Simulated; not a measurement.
Relaxed Al2O3 (space group R-3):

```
CELL_PARAMETERS angstrom
      2.38563     1.37734     4.43080
     -2.38563     1.37734     4.43080
      0.00000    -2.75469     4.43080
ATOMIC_POSITIONS crystal
  Al 0.00000 0.00000 0.00000
  Al 0.50000 0.50000 0.50000
  Al 0.30633 0.30633 0.30633
  Al 0.69367 0.69367 0.69367
  O  0.27914 0.89131 0.60449
  O  0.72086 0.10869 0.39551
  O  0.89131 0.60449 0.27914
  O  0.10869 0.39551 0.72086
  O  0.60449 0.27914 0.89131
  O  0.39551 0.72086 0.10869
```

The atoms are displaced by Q × the pattern below (from a DFPT mode at Γ, largest move 1; Q in Å), at fixed cell.

```tsv
atom	x	y	z
Al3	0.000	0.000	0.211
Al4	0.000	0.000	-0.211
O5	-0.457	-0.831	-0.317
O6	0.457	0.831	0.317
O7	-0.491	0.811	-0.317
O8	0.491	-0.811	0.317
O9	0.948	0.019	-0.317
O10	-0.948	-0.019	0.317
```

Atoms not listed stay in place.

Method: LDA (plane waves to 420 eV, PAW, scalar-relativistic). k mesh 8×8×8 (Γ-centred), Fermi-Dirac smearing 0.05 eV. Energies are smeared free energies. Al2O3 was relaxed with its symmetry unable to fall. This structure of Al2O3 comes from the Materials Project and wasn't matched to a measured cell, so whether it has been observed is unchecked; the measured ambient cells at hand have space group No. 167. ΔE is measured from the undisplaced structure.

```
Q (Å)    ΔE (meV/cell)
-------  -------------
-0.1000            653
-0.0833       withheld
-0.0667            290
-0.0500            163
-0.0333             72
-0.0167             18
0.0000               0
0.0167              18
0.0333              72
0.0500             163
0.0667             289
0.0833             451
0.1000             650
```

Fit a polynomial form (powers 2, 3, 4) to the given rows and predict ΔE at Q = -0.0833.

Least squares on the 12 given rows: ΔE = (65060)·Q² + (-1496)·Q³ + (8425)·Q⁴, in meV/cell with Q in Å; root-mean-square residual 0.2 meV/cell. At -0.0833 the fit gives 453 meV/cell; the calculation gives 453 meV/cell, the same to the digits shown. The quadratic term alone would give 451 meV/cell.

(For displaced atoms, the force is minus the slope of the energy, and its curvature is a force constant, which sets phonon frequencies.)
